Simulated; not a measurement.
Input file for the unnamed code:

Unnamed-code input:
```yaml
crystal:
  lattice:
    - [4.5682091473, 0.0, 0.0]
    - [-2.2841045737, 3.9561851714, 0.0]
    - [0.0, 0.0, 2.8242865287]
  atoms:
    - { symbol: Ti, position: [0.0, 0.0, 0.0] }
    - { symbol: Ti, position: [0.3333333333, 0.6666666667, 0.5] }
    - { symbol: Ti, position: [0.6666666667, 0.3333333333, 0.5] }
kpoints:
  mp_grid: { grid: [10, 10, 14] }
  band_path:
    path:
      - [[0.0, 0.0, 0.0], [0.5, 0.0, 0.0], [0.3333333333, 0.3333333333, 0.0], [0.0, 0.0, 0.0], [0.0, 0.0, 0.5], [0.5, 0.0, 0.5], [0.3333333333, 0.3333333333, 0.5], [0.0, 0.0, 0.5]]  # Γ-M-K-Γ-A-L-H-A
      - [[0.5, 0.0, 0.5], [0.5, 0.0, 0.0]]  # L-M
      - [[0.3333333333, 0.3333333333, 0.5], [0.3333333333, 0.3333333333, 0.0]]  # H-K
    npoints: 12
hamiltonian:
  xc: r2scan
  pseudopotentials: { kind: paw }
scf:
  n_extra_bands: 8
  convergence: { dr2_threshold: 0.0000000001 }
  occupations: { method: gaussian, width: 0.1 }
checkpoint: { write: metal.run }
output:
  forces: true
  stress: true
  eigenvalues: true
  cutoff_correction: 700 eV
  dos:
    e_range: [-15.0, 12.0]
    de: 0.05
    nscf_kmesh: { grid: [16, 16, 22] }
    projected: { site_lists: { cell: [Ti] } }
```

Output (shortened):

```
Pseudopotentials: kind: paw
Pseudopotential: Ti, paw, valence charge 12
Functional definition: r2SCAN
Crystal: 3 atoms, lattice volume = 51.042 Å³
Basis set: ecut = 500 eV, 1301 PW (Γ), exchange–correlation on 144×144×96 points (64 copies of the dense FFT grid, shifted against one another)
Bands: 26, of which v1, the nominal top of the filled ones, is band 18 counted from 1 (17 counted from 0)
Symmetry: 24 space group operations
Space group: P6/mmm (ITA 191), of the structure as read, at distance tolerance 3.7e-5 Å
k-points: 112 of 1400
PAW frozen core: Ti, regenerated for the run's functional
Initial wavefunctions: pseudopotential atomic-orbital guess
Eigensolver: davidson
Functional: x = r2scan, c = r2scan; τ floored in thin density (d = 2e-4 eV/Å³)
SCF iter   1: F=—  HF=-7513.108827 eV  |F-HF|=—  |Δ(HF+E_count)|=         —  Δρ=1.95e-2  dr2=1.91e-1  dr2_τ=2.76e-2  ethr=1.77e-3  ⟨swp⟩=4.1  Hψ=10596  notcnv=0
all-band conjugate gradients solve this SCF's bands
preconditioner: auto → none
SCF iter   2: F=—  HF=-7513.170037 eV  |F-HF|=—  |Δ(HF+E_count)|=   6.12e-2  Δρ=1.01e-2  dr2=8.43e-2  dr2_τ=4.62e-3  ethr=5.31e-4  ⟨swp⟩=2.5  Hψ=6112  notcnv=0  defer=287
SCF iter   3: F=—  HF=-7513.275236 eV  |F-HF|=—  |Δ(HF+E_count)|=   1.05e-1  Δρ=3.55e-2  dr2=1.39e0  dr2_τ=3.71e-2  ethr=2.34e-4  ⟨swp⟩=3.4  Hψ=5306  notcnv=0  defer=287  recentre
SCF iter   4: F=—  HF=-7513.163890 eV  |F-HF|=—  |Δ(HF+E_count)|=   1.11e-1  Δρ=2.75e-3  dr2=2.12e-3  dr2_τ=3.01e-4  ethr=2.34e-4  ⟨swp⟩=2.3  Hψ=4154  notcnv=0  defer=287
SCF iter   5: F=—  HF=-7513.166026 eV  |F-HF|=—  |Δ(HF+E_count)|=   2.14e-3  Δρ=2.10e-3  dr2=4.74e-3  dr2_τ=1.27e-4  ethr=5.89e-6  ⟨swp⟩=2.0  Hψ=5442  notcnv=0  defer=283
SCF iter   6: F=—  HF=-7513.165752 eV  |F-HF|=—  |Δ(HF+E_count)|=   2.75e-4  Δρ=2.61e-4  dr2=1.51e-5  dr2_τ=1.79e-6  ethr=5.89e-6  ⟨swp⟩=2.0  Hψ=3103  notcnv=0  defer=283
SCF iter   7: F=—  HF=-7513.165771 eV  |F-HF|=—  |Δ(HF+E_count)|=   1.90e-5  Δρ=1.43e-4  dr2=1.93e-5  dr2_τ=4.47e-7  ethr=4.19e-8  ⟨swp⟩=2.0  Hψ=4659  notcnv=0  defer=283
SCF iter   8: F=—  HF=-7513.165770 eV  |F-HF|=—  |Δ(HF+E_count)|=   9.17e-7  Δρ=2.81e-5  dr2=8.85e-7  dr2_τ=2.01e-8  ethr=4.19e-8  ⟨swp⟩=1.9  Hψ=2929  notcnv=0  defer=283
SCF iter  11: F=-7513.165770 eV  HF=-7513.165770 eV  |F-HF|=0.00e0  |Δ(HF+E_count)|=  2.73e-12  Δρ=8.79e-8  dr2=3.89e-12  dr2_τ=2.17e-13  ethr=1.00e-12  ⟨swp⟩=7.1  Hψ=9968  notcnv=0
SCF 1 converged in 11 iterations: F = -7513.165770 eV  dr2 = 3.89e-12
NSCF: frozen V_eff on 111 k-points
NSCF: frozen V_eff on 360 k-points
SCF converged after 11 iterations
Free energy (F): -7513.165770 eV
Harris-Foulkes:  -7513.165770 eV  (|F-HF|=0.00e0)
Internal energy: -7513.155346 eV  (E = F + TS)
E sigma→0 (E₀):  -7513.160558 eV
Entropy (-TS):   -0.010424 eV (-3.475 meV/atom)
Estimated correction to a cutoff of 700 eV: -0.008233 eV
Fermi energy:    13.625243 eV
--- Per-component energies (eV) ---
  E_band       = -501.733204
  E_kinetic    = 818.403393
  E_local      = -2403.834099  (includes V_loc(G=0)·N_el)
  E_nonlocal   = 22.147152
  E_hartree    = 986.823019
  E_xc         = -278.957753
  E_vxc        = -398.694427  (∫ρ·V_xc dr)
  E_paw        = -3170.443195  (= ΣΔE_a)
  E_vpaw       = -540.787509  (= ΣTr[D̂ρ^β])
  E_aug_tail   = 0.000292  (compensation charges beyond the density's cutoff)
  E_vtau       = 27.386052  (kinetic-family band-sum trace: ∫τ·v_τ [+ j·A + Jᵃ·Aᵃ] dr)
  E_ewald      = -3486.533782
  E_core_change = -0.760371  (= ΣΔE_core)
  E_smearing   = -0.010424  (= −TS)
  E_closure    =  0.000000  (closes the sum)
  Σ components = -7513.165770   (vs F -7513.165770, Δ=0.00e0)
  [band-id]    e_kinetic+e_local+e_nonlocal+2·e_hartree+e_vxc+e_vpaw+e_augmentation_tail+e_vtau = -501.733109   (vs E_band -501.733204, Δ=9.54e-5)
--- Forces (eV/Å), atoms counted from 1 ---
  atom   1  Ti     0.00000000     0.00000000     0.00000000
  atom   2  Ti     0.00000000     0.00000000     0.00000000
  atom   3  Ti     0.00000000     0.00000000     0.00000000
  max |Σ_I F_I| component: 3.70e-17 eV/Å
--- Stress (GPa, compression-positive) ---
       -0.002274       0.000000       0.000000
        0.000000      -0.002274       0.000000
        0.000000       0.000000      -0.000325
  P = ⅓ Tr σ = -0.0016 GPa (-0.016 kbar)
  The stress holds the Pulay correction. Without it, at fixed plane waves, as pw.x and ABINIT print it: P = -0.0867 GPa
  The stress includes an estimate of the error left by incomplete SCF convergence (largest component -0.0001 GPa).
--- Band table (eV; the first three rows and the last of 112) ---
  k-point 0: bands = ["-45.6553", "-45.4008", "-45.2332", "-20.9098", "-20.9098", "-20.8333", "-20.8333", "-20.5347", "-20.3207", "-20.2347", "-20.2190", "-20.2190", "7.0677", "11.5879", "12.8304", "12.8304", "12.8521", "12.8521", "13.6445", "14.4359", "15.0573", "15.0573", "15.5766", "15.5766", "15.7129", "15.7129"]
  k-point 1: bands = ["-45.6517", "-45.3986", "-45.2305", "-20.9044", "-20.9044", "-20.8300", "-20.8300", "-20.5567", "-20.3475", "-20.2569", "-20.2195", "-20.2195", "7.1899", "11.6791", "12.7725", "12.7725", "12.7765", "12.7765", "13.8020", "14.5379", "15.0147", "15.0147", "15.5549", "15.5549", "15.8026", "15.8026"]
  k-point 2: bands = ["-45.6416", "-45.3926", "-45.2228", "-20.8892", "-20.8892", "-20.8207", "-20.8207", "-20.6177", "-20.4221", "-20.3185", "-20.2212", "-20.2212", "7.5471", "11.9234", "12.5536", "12.5536", "12.6285", "12.6285", "14.2620", "14.8408", "14.9527", "14.9527", "15.4806", "15.4806", "16.0014", "16.0014"]
  k-point 111: bands = ["-45.5808", "-45.2796", "-45.2567", "-21.0966", "-20.9357", "-20.8952", "-20.7008", "-20.6526", "-20.6354", "-20.5455", "-20.4578", "-20.1581", "10.8317", "11.8356", "12.2458", "12.2722", "12.4441", "12.5812", "14.1186", "14.4978", "14.5013", "14.6468", "15.9781", "16.3116", "17.1630", "17.6119"]
  band table: 26 of 26 bands, residual norms ≤ 1.0e-3 eV
```

Cost: very roughly 70 core-seconds on shared cores.

This is a known high-pressure phase of the composition, computed here at zero pressure and temperature. The cell was relaxed with r²SCAN under the symmetry of its start; of distortions, only those at the zone centre were tested. No spin polarisation was allowed. Axis ratios of metals converge slowly with the k-mesh, so a and c are less sure than the volume.

Potentials: the later of the program's two PAW sets.

The unnamed code is a plane-wave DFT program.
